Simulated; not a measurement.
Pr3In:
```
CELL_PARAMETERS angstrom
      5.01658     0.00000     0.00000
      0.00000     5.01658     0.00000
      0.00000     0.00000     5.01658
ATOMIC_POSITIONS crystal
  Pr 0.00000 0.50000 0.50000
  Pr 0.50000 0.00000 0.50000
  Pr 0.50000 0.50000 0.00000
  In 0.00000 0.00000 0.00000
```
Starting moments (μB, in the order of the atoms Pr Pr Pr In): 2.9 2.9 2.9 -0.4.

Relaxed with r²SCAN.

Task: Map the spin density (μB/Å³) on the plane through (0.000, 0.500, 0.500) spanned by u = [1, 1, 0] and v = [1, 0, 1] in lattice vectors, from DFT-r²SCAN with PAW potentials.

Result: x is the fraction of u, y of v (the angle between them is 60°; rows are the nearest grid lines); atoms in the plane: Pr at (0.00, 0.00), Pr at (0.50, 0.00), Pr at (0.00, 0.50), In at (0.50, 0.50).
```
|984100000000000269962000000000001489|
|454200000000000013453110000000000124|
|122100000000000000122100000000000011|
|000000000000000000000000000000000000|
|000000000000000000000000000000000000|
|000000000000000000000000000000000000|
|000000000000000000000000000000000000|
|000000000000000000000000000000000000|
|000000000000000000000000000000000000|
|000000000000000000000000000000001110|
|210000000000000000000000000000002342|
|963000000000000000000000000000001489|
|984100000000000000000000000000000369|
|243200000000000000000000000000000012|
|011100000000000000000000000000000000|
|000000000000000000000000000000000000|
|000000000000000000000000000000000000|
|000000000000000000000000000000000000|
|000000000000000000000000000000000000|
|000000000000000000000000000000000000|
|000000000000000000000000000000000000|
|110000000000001221000000000000001221|
|421000000000011354310000000000002454|
|984100000000000269962000000000001489|
```
Scale: ten equal steps from -0.024 (start of '0') to 4.09 (end of '9'), in the order '0123456789'; x runs from 0.000 to 1.00, y from 0.000 (bottom) to 1.00 (top).

The density is the valence pseudo-density with augmentation charge, so the spin density within about 1 Å of a nucleus is not the all-electron one. The peaks on the Pr nuclei come from this smoothing: a true 4f density vanishes at the nucleus.

Space group Pm-3m (Cu3Au type). The workflow started from an entry of the Crystallography Open Database (COD). Its standing as an ambient phase is unchecked. The r²SCAN relaxation kept the symmetry of its start; its stability against distortions is not shown here. Spin order of the final state: ferromagnetic, the only order run, not a proven ground state. Caveat: open 4f shells can settle in a state that is not the lowest. Other orbital occupations within this spin state were not tried. No Hubbard U is applied. Spin–orbit coupling is left out wherever it is not named.

Potentials: the later of the program's two PAW sets.
